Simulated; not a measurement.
Formation energies at 0 K from DFT-PBEsol with PAW potentials, against the elements in the same set-up, with no fitted corrections:

```json
[
 {"phase": "AlPt3, P4/mbm (Al on 4f, Pt on 4g, Pt on 4e, Pt on 4h)", "ΔH_f (eV/atom)": "-0.713"},
 {"phase": "Al3Pt2, La2O3 or Ni2Al3 type", "ΔH_f (eV/atom)": "-0.988"},
 {"phase": "Al2Pt, fluorite or antifluorite type", "ΔH_f (eV/atom)": "-0.865"}
]
```

Q: Is AlPt, P2_13 (Al on 4a, Pt on 4a) stable against these phases and the elements? Estimate its formation energy too.

A: Its ΔH_f is -1.049 eV/atom. The lowest competing mixture is 0.71 Al3Pt2 + 0.29 AlPt3 (fractions of atoms) at -0.909 eV/atom, so it lies 139 meV/atom below it and is stable within this set. The full set behind this holds at least three quarters of the ordered compounds of these elements in the selection from the Crystallography Open Database that was checked; others could change the result.

Standing as an ambient phase not checked: AlPt, P2_13 (Al on 4a, Pt on 4a); AlPt3, P4/mbm (Al on 4f, Pt on 4g, Pt on 4e, Pt on 4h); Al3Pt2, La2O3 or Ni2Al3 type. Perhaps ordered models of mixed-site phases: AlPt, P2_13 (Al on 4a, Pt on 4a). All cells were relaxed under the symmetry of their starts (and spin orders); stability against distortions was not tested throughout. Rows with no word on spin ran without spin polarisation. Spin–orbit coupling is left out wherever it is not named.

Potentials: the later of the program's two PAW sets.

Formation energies count from the lowest solids of the elements computed at the same level, not from gases.
